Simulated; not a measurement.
Crystals of one structure type (wurtzite) and one family of elements, relaxed and computed with plane-wave PAW r²SCAN.

```json
[
 {"crystal": "InP", "K_Hill (GPa)": "68.1", "G_Hill (GPa)": "33.8"},
 {"crystal": "BP", "K_Hill (GPa)": "170", "G_Hill (GPa)": "174"},
 {"crystal": "GaN", "K_Hill (GPa)": "196", "G_Hill (GPa)": "?"},
 {"crystal": "AlN", "K_Hill (GPa)": "210", "G_Hill (GPa)": "133"},
 {"crystal": "BN", "K_Hill (GPa)": "391", "G_Hill (GPa)": "405"}
]
```

**Question.** Fit a straight line to ln G against ln K and predict the withheld value.

**Answer.** Least squares on the 4 shown rows: ln G = 1.39 × ln K + (-2.290), with a scatter of 22.4 %. For GaN this gives 155. The run itself gave 114, a miss of 36.0 % of that.

Not the usual ambient phase: InP, wurtzite; BP, wurtzite; BN, wurtzite. All cells were relaxed under the symmetry of their starts (and spin orders); stability against distortions was not tested throughout. Spin–orbit coupling is left out wherever it is not named.

Potentials: the earlier of the program's two PAW sets. The files were generated under PBE; for other functionals the program regenerates the frozen cores, and for LDA and PBEsol the local potential too.
